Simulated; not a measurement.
An input:

Input:
```yaml
crystal:
  lattice:
    - [4.8811883648, 0.0, 0.0]
    - [0.0, 3.7120664717, 0.0]
    - [0.0, 0.0, 7.0404138133]
  atoms:
    - { symbol: Co, position: [0.8265743744, 0.75, 0.5647861322] }
    - { symbol: Co, position: [0.1734256256, 0.25, 0.4352138678] }
    - { symbol: Co, position: [0.6734256256, 0.25, 0.0647861322] }
    - { symbol: Co, position: [0.3265743744, 0.75, 0.9352138678] }
    - { symbol: Co, position: [0.5362870037, 0.25, 0.7175010031] }
    - { symbol: Co, position: [0.4637129963, 0.75, 0.2824989969] }
    - { symbol: Co, position: [0.9637129963, 0.75, 0.2175010031] }
    - { symbol: Co, position: [0.0362870037, 0.25, 0.7824989969] }
    - { symbol: Si, position: [0.2025818194, 0.25, 0.1055510145] }
    - { symbol: Si, position: [0.7974181806, 0.75, 0.8944489855] }
    - { symbol: Si, position: [0.2974181806, 0.75, 0.6055510145] }
    - { symbol: Si, position: [0.7025818194, 0.25, 0.3944489855] }
kpoints:
  mp_grid: { grid: [9, 11, 6] }
  band_path:
    path:
      - [[0.0, 0.0, 0.0], [0.5, 0.0, 0.0], [0.5, 0.5, 0.0], [0.0, 0.5, 0.0], [0.0, 0.0, 0.0], [0.0, 0.0, 0.5], [0.5, 0.0, 0.5], [0.5, 0.5, 0.5], [0.0, 0.5, 0.5], [0.0, 0.0, 0.5]]  # Γ-X-S-Y-Γ-Z-U-R-T-Z
      - [[0.5, 0.0, 0.0], [0.5, 0.0, 0.5]]  # X-U
      - [[0.0, 0.5, 0.0], [0.0, 0.5, 0.5]]  # Y-T
      - [[0.5, 0.5, 0.0], [0.5, 0.5, 0.5]]  # S-R
    npoints: 9
basis: { xc_grid: 2 }
hamiltonian:
  xc: pbe
  pseudopotentials: { paw: { folder: ./paw }, kind: paw }
magnetization: { spin_polarized: true }
scf:
  n_extra_bands: 26
  convergence: { dr2_threshold: 0.0000000001 }
  occupations: { method: gaussian, width: 0.05 }
checkpoint: { write: metal.run }
output:
  forces: true
  stress: true
  eigenvalues: true
  cutoff_correction: 700 eV
  dos:
    e_range: [-15.0, 12.0]
    de: 0.05
    nscf_kmesh: { grid: [13, 17, 9] }
    projected: { site_lists: { cell: [Co, Si] } }
```

**Question.** How many symmetry operations and irreducible k-points will the run report?

**Answer.** 8 operations, 120 of 594 k-points.

**Question.** With a cutoff of 420 eV, how many plane waves at Γ?

**Answer.** 2491.

It took roughly 19 core-minutes on shared server cores.

Space group Pnma. The PBE relaxation kept the symmetry of its start. The run started spin-polarised, from site moments not listed above. The final state is ferromagnetic, the only order run, not a proven ground state.

Potentials: the earlier of the program's two PAW sets.

The program is a plane-wave DFT code.
